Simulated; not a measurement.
A starting guess for Sn:

```yaml
crystal:
  lattice:
    - [-2.91590, 2.91590, 1.59095]
    - [2.91590, -2.91590, 1.59095]
    - [2.91590, 2.91590, -1.59095]
  atoms:
    - { symbol: Sn, position: [0.75000, 0.25000, 0.50000] }
    - { symbol: Sn, position: [0.00000, 0.00000, 0.00000] }
```

Task: What pressure does plane-wave PAW PBE+D3(BJ) find here?

Result: 0.3 GPa.

Task: Cell and atoms are relaxed under the start's symmetry. What changes?

Result: The volume grows by 0.5 % and the energy changes by 0 meV/atom; space group I4_1/amd. Structure at the end of this first relaxation, on a 12×12×12 k-mesh:
```yaml
crystal:
  lattice:
    - [-2.92531, 2.92531, 1.58881]
    - [2.92531, -2.92531, 1.58881]
    - [2.92531, 2.92531, -1.58881]
  atoms:
    - { symbol: Sn, position: [0.75000, 0.25000, 0.50000] }
    - { symbol: Sn, position: [0.00000, 0.00000, 0.00000] }
```

The cell was relaxed with PBE+D3(BJ) under the symmetry of its start. The pairwise dispersion correction was not fitted to metals. Scalar-relativistic: spin–orbit coupling is off unless named, which matters more the heavier the elements.

Potentials: the earlier of the program's two PAW sets.
